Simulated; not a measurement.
GaCuSe$_{2}$:
Space group I-42d (No. 122); a = b = 5.6503 Å, c = 11.1083 Å, α = β = γ = 90.00°

```
atom  site  symmetry       x       y       z
----  ----  --------  ------  ------  ------
Cu      4a      -4..  0.0000  0.0000  0.0000
Ga      4b      -4..  0.0000  0.0000  0.5000
Se      8d       .2.  0.2514  0.2500  0.1250
```
(The calculation used a cell of 8 atoms; values per cell refer to that cell.)

Relaxed at zero pressure with DFT-HSE06 with PAW potentials.

Task: The volume is raised by 3 % and shape and atoms relax at that volume. What pressure results, and how do the axes share the change?

Result: -1.8 GPa; a 1.0 %, b 1.0 %, c 0.9 %; the energy rises by 4 meV/atom.

Task: The gap sampled on the k-mesh is 1.36 eV before. And after?

Result: 1.25 eV.

Task: Give the new structure.

Result: 
Space group I-42d (No. 122); a = b = 5.7076 Å, c = 11.2130 Å, α = β = γ = 90.00°

```
atom  site  symmetry       x       y       z
----  ----  --------  ------  ------  ------
Cu      4a      -4..  0.0000  0.0000  0.0000
Ga      4b      -4..  0.0000  0.0000  0.5000
Se      8d       .2.  0.2529  0.2500  0.1250
```

The phase is kept; no other phase was compared at this pressure.

The cell was relaxed with HSE06 under the symmetry of its start. No spin polarisation was allowed. Spin–orbit coupling is left out wherever it is not named.

Potentials: the later of the program's two PAW sets.
